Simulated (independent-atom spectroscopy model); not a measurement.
X-ray reflectivity of MgF₂ / GaAs

Model calculation of the specular X-ray reflectivity by Parratt recursion with Névot-Croce roughness and Henke factors; no beam divergence or background; θ is the grazing angle of incidence, not 2θ. Photon energy 8047.8 eV; layers from the top.

| layer | density (g/cm³) | thickness (nm) | roughness of its top (nm) |
| --- | --- | --- | --- |
| MgF₂ | 2.99 | 17.8 | 0.95 |
| GaAs | 5.32 | substrate | 0.45 |

(θ (°), log₁₀ R): (0.100, 0.00), (0.150, -0.01), (0.200, -0.01), (0.250, -0.03), (0.300, -0.33), (0.350, -0.93), (0.400, -1.67), (0.450, -3.95), (0.500, -2.28), (0.550, -2.20), (0.600, -2.57), (0.650, -3.70), (0.700, -3.56), (0.750, -3.05), (0.800, -3.12), (0.850, -3.62), (0.900, -5.79), (0.950, -4.06), (1.000, -3.74), (1.050, -3.88), (1.100, -4.46), (1.150, -5.50), (1.200, -4.56), (1.250, -4.36), (1.300, -4.54), (1.350, -5.08), (1.400, -5.47), (1.450, -5.04), (1.500, -4.93), (1.550, -5.12), (1.600, -5.52), (1.650, -5.67), (1.700, -5.48), (1.750, -5.46), (1.800, -5.62), (1.850, -5.88), (1.900, -5.96), (1.950, -5.91), (2.000, -5.93), (2.050, -6.07), (2.100, -6.23), (2.150, -6.30), (2.200, -6.32), (2.250, -6.37), (2.300, -6.48), (2.350, -6.60), (2.400, -6.67), (2.450, -6.72), (2.500, -6.79), (2.550, -6.89), (2.600, -6.98), (2.650, -7.06), (2.700, -7.13), (2.750, -7.21), (2.800, -7.29), (2.850, -7.38), (2.900, -7.46), (2.950, -7.54), (3.000, -7.62), (3.050, -7.70)

The reflectivity stays below one half from 0.3° on. Away from its ends the grid shows 7 minima deeper than 0.02 in log₁₀ R, and log₁₀ R is -7.7 at 3.05°.
